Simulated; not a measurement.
In DFT-PBE with PAW potentials, Na in the hcp (Mg type) structure (P6_3/mmc) relaxes to a = 3.722 Å, c = 6.174 Å. Na has 12 nearest neighbours from 3.72 Å (anticuboctahedral).

Electronic character: metallic (no gap).

The workflow started from a Materials Project entry (that database holds measured and hypothetical structures alike); the Crystallography Open Database files this formula in space group No. 194, but the cells were not matched. It is not the phase usual at ambient conditions (space group No. 229). The PBE relaxation kept the symmetry of its start; whether a distortion lowers the energy is not shown. Axis ratios of metals converge slowly with the k-mesh, so a and c are less sure than the volume.

Potentials: the later of the program's two PAW sets.
